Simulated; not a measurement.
Cs$_{2}$PtC$_{2}$:
Space group P-3m1 (No. 164); a = 5.758 Å, b = 5.758 Å, c = 5.239 Å, α = 90.00°, β = 90.00°, γ = 120.00°

| atom | site | symmetry | x | y | z |
|---|---|---|---|---|---|
| C | 2c | 3m. | 0.0000 | 0.0000 | 0.3782 |
| Cs | 2d | 3m. | 0.3333 | 0.6667 | 0.2716 |
| Pt | 1a | -3m. | 0.0000 | 0.0000 | 0.0000 |

Relaxed at zero pressure with plane-wave PAW PBE.

### Question
The volume is lowered by 3 % and shape and atoms relax at that volume. What pressure results, and how do the axes share the change?

### Answer
0.8 GPa; a -1.4 %, b -1.4 %, c -0.2 %; the energy rises by 2 meV/atom.

### Question
Give the new structure.

### Answer

Space group P-3m1 (No. 164); a = 5.676 Å, b = 5.676 Å, c = 5.229 Å, α = 90.00°, β = 90.00°, γ = 120.00°

```tsv
atom	site	symmetry	x	y	z
C	2c	3m.	0.0000	0.0000	0.3782
Cs	2d	3m.	0.3333	0.6667	0.2727
Pt	1a	-3m.	0.0000	0.0000	0.0000
```

The phase is kept; no other phase was compared at this pressure.

The workflow started from an entry of the Crystallography Open Database (COD). Its standing as an ambient phase is unchecked. Symmetry was held in the PBE relaxation; its stability against distortions is not shown here. The run is not spin-polarised. Spin–orbit coupling is left out wherever it is not named.

Potentials: the later of the program's two PAW sets.
